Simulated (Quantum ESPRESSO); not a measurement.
```yaml
crystal:
  lattice:
    - [4.68797, 0.00000, 0.00000]
    - [-2.34399, 4.05990, 0.00000]
    - [0.00000, 0.00000, 8.19380]
  atoms:
    - { symbol: H, position: [0.54765, 0.09530, 0.87950] }
    - { symbol: H, position: [0.45650, 0.54350, 0.45015] }
    - { symbol: H, position: [0.90470, 0.45235, 0.87950] }
    - { symbol: H, position: [0.45650, 0.91300, 0.45015] }
    - { symbol: H, position: [0.54765, 0.45235, 0.87950] }
    - { symbol: H, position: [0.08700, 0.54350, 0.45015] }
    - { symbol: H, position: [0.33333, 0.66667, 0.28313] }
    - { symbol: H, position: [0.66667, 0.33333, 0.70163] }
    - { symbol: N, position: [0.33333, 0.66667, 0.41066] }
    - { symbol: N, position: [0.66667, 0.33333, 0.83081] }
    - { symbol: Cl, position: [0.33333, 0.66667, 0.02077] }
    - { symbol: F, position: [0.66667, 0.33333, 0.50445] }
```
The cell was made here from a computed Materials Project entry: one of 2 F replaced by Cl, cell and atoms relaxed (PBE without dispersion, pw.x of a modified build of Quantum ESPRESSO, symmetry kept). The parent is H4NF in P6₃mc; whether this form has been observed was not checked. The swapped cell is a model, not a known phase. Stability against distortions was not tested.

A lattice sum over point charges, one formal value an element (H +1, N -3, F -1, Cl -1), with no Sternheimer factor, costs far less than a self-consistent run. Taken along the main axis of each site's self-consistent tensor, it gives:

| site | V along that axis, point charges (a.u.) |
|---|---|
| H1 (atoms 1, 3, 5) | -0.711 |
| H2 (atoms 2, 4, 6) | -0.720 |
| H3 (atom 7) | -0.716 |
| H4 (atom 8) | -0.723 |
| N2 (atom 10) | 0.021 |
| Cl (atom 11) | 0.017 |
| F (atom 12) | 0.004 |

How do the values of the PAW reconstruction of the field gradient on a scalar-relativistic PBE ground state (Quantum ESPRESSO, JTH datasets) compare?


| site | Vzz, PAW (a.u.) | PAW over point charges |
|---|---|---|
| H1 | 0.260 | -0.4 |
| H2 | 0.236 | -0.3 |
| H3 | 0.264 | -0.4 |
| H4 | 0.207 | -0.3 |
| N2 | -0.041 | -2.0 |
| Cl | 0.355 | 21 |
| F | -0.048 | -13 |
Along that axis the sign differs on H1, H2, H3, H4, N2, F.  Cores are frozen. Against all-electron runs on small test molecules, this scheme's |Vzz| missed by −3 to +1 % on H, under 1 % on N, −3 to −9 % on Cl, −6 to +4 % (−29 % in KF) on F.
